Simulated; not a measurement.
# Is this GeCl5 stable against decomposition?

All numbers below come from DFT PBE, scalar-relativistic, plane waves, PAW. All cells share a 420 eV cutoff and Γ-centred k meshes spaced about 0.3 Å⁻¹ or finer (0.25 for metals, 2π included). No spin polarisation.

Energies over the elements count from the elements' standard structures at the same level (Cl₂ as a molecule), with no fitted energy shifts.

These are static total energies at zero pressure. Weakly bound directions are ill-defined at this level, which has no dispersion term (GeCl5 P-3m1, GeCl4 P2_1/c).

The competitors are the elements and 2 reference phases of this chemical system (from databases or known types: Ge3Cl8, GeCl4), relaxed at the same level; other known phases may be missing.

The candidate was reached from: a cell proposed by chemical analogy.

```
Ge Cl
1.0
     7.93649    0.00000    0.00000
    -3.96824    6.87320    0.00000
     0.00000    0.00000   10.64886
Ge Cl
2 10
Direct
  0.33333 0.66667 0.27686
  0.66667 0.33333 0.72314
  0.00000 0.00000 0.09405
  0.00000 0.00000 0.90595
  0.04008 0.52004 0.20958
  0.47996 0.52004 0.20958
  0.47996 0.95992 0.20958
  0.33333 0.66667 0.47758
  0.52004 0.04008 0.79042
  0.95992 0.47996 0.79042
  0.52004 0.47996 0.79042
  0.66667 0.33333 0.52241
```

Q: Is it stable, and against what?

A: Too close to call. Its formation energy is -0.814 eV/atom. The lowest competing mixture at this composition is this:

```
  phase      space group             source  share of atoms  ΔE_f (eV/atom)
Cl₂ gas                -            element          0.1667           0.000
  GeCl4  P2_1/c (No. 14)  Materials Project          0.8333          -0.978
```

The mixture lies at -0.815 eV/atom, and the candidate lies level with it within the noise. The candidate matches no cell in the subsets of the Crystallography Open Database and the Materials Project at hand. It holds Cl–Cl pairs (shortest 2.00 Å).
